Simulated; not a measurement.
According to DFT-r²SCAN with PAW potentials, SiRu in the CsCl type structure (Pm-3m) relaxes to a = 2.914 Å. Its formation energy from the elements is -0.65 eV/atom, with no fitted shifts.

Electronic character: metallic (no gap). Gap from r²SCAN with spin–orbit coupling: none (metallic).

An equation-of-state fit gives a bulk modulus of 2810 kbar. Bader charges are Si +0.77, Ru -0.77 e.

The workflow started from a Materials Project entry (that database holds measured and hypothetical structures alike); the Crystallography Open Database copy checked does not list it. Whether it is the stable phase at ambient conditions was not checked. The cell was relaxed with r²SCAN under the symmetry of its start; its stability against distortions is not shown here. No spin polarisation was allowed. The references are the lowest solids computed at this level, not always the standard phases. Spin–orbit coupling is left out wherever it is not named.

Potentials: the earlier of the program's two PAW sets. The files were generated under PBE; for other functionals the program regenerates the frozen cores, and for LDA and PBEsol the local potential too.
